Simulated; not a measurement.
A starting guess for TaC:

```xyz
6
Lattice="5.6210 0.0000 0.0000 -2.8105 4.8679 0.0000 0.0000 0.0000 4.5356" Properties=species:S:1:pos:R:3 pbc="T T T"
Ta     2.8105     0.0000     0.0000
Ta     1.4052     2.4339     0.0000
Ta    -1.4052     2.4339     0.0000
C      0.0000     0.0000     0.0000
C      0.0000     3.2453     2.2678
C      2.8105     1.6226     2.2678
```

Question: What pressure does DFT-PBE with PAW potentials find here?

Answer: -32.6 GPa.

Question: Cell and atoms are relaxed under the start's symmetry. What changes?

Answer: The volume shrinks by 34.7 % and the energy changes by -1724 meV/atom; space group P6/mmm. Structure at the end of this first relaxation, on a coarse k-mesh:
```xyz
6
Lattice="5.4659 0.0000 0.0000 -2.7329 4.7336 0.0000 0.0000 0.0000 3.1343" Properties=species:S:1:pos:R:3 pbc="T T T"
Ta     2.7329     0.0000     0.0000
Ta     1.3665     2.3668     0.0000
Ta    -1.3665     2.3668     0.0000
C      0.0000     0.0000     0.0000
C      0.0000     3.1557     1.5671
C      2.7329     1.5779     1.5671
```

A made-up cell: these elements were put on the sites of a structure type; neither database checked (COD, Materials Project) lists it. It is not the phase usual at ambient conditions (space group No. 225). The cell was relaxed with PBE under the symmetry of its start; its stability against distortions is not shown here. The run is not spin-polarised. Spin–orbit coupling is left out wherever it is not named.

Potentials: the later of the program's two PAW sets.
